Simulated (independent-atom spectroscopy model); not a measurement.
**Photoelectron survey of Rb₂PdC₂**

Material: Rb₂PdC₂, density 3.806 g/cm³ (from a cell in the Crystallography Open Database). Simulated without chemical shifts from Dirac-Slater cross sections, dipole angular factors and TPP-2M paths; analyser transmission is flat. The TPP-2M gap parameter is set to 0, which shortens the paths if the solid is an insulator. Listed are full shells bound by more than 14 eV, with kinetic energy above 150 eV and area above 1 % of the strongest (a doublet is listed only if both partners pass the cuts on binding and kinetic energy, and then whole if its stronger partner passes 1 %); Auger lines and the 2s levels of N, O and F are left out, and shallow levels are bands in real solids.

Conditions: photon energy 1486.7 eV, 54.7° between source and analyser.

Peaks as binding energy (eV) (assignment, relative intensity): 15.3 (Rb 4p3/2, 10.6), 16.3 (Rb 4p1/2, 5.5), 18.0 (C 2s, 1.2), 30.5 (Rb 4s, 6.4), 50.9 (Pd 4p3/2, 15.7), 55.7 (Pd 4p1/2, 8.1), 87.1 (Pd 4s, 7.4), 112.0 (Rb 3d5/2, 60.9), 113.0 (Rb 3d3/2, 41.9), 239.1 (Rb 3p3/2, 91.4), 248.7 (Rb 3p1/2, 47.0), 284.2 (C 1s, 21.9), 326.7 (Rb 3s, 38.5), 335.2 (Pd 3d5/2, 100.0), 340.5 (Pd 3d3/2, 68.8), 532.3 (Pd 3p3/2, 71.6), 559.9 (Pd 3p1/2, 35.1), 671.6 (Pd 3s, 23.8).
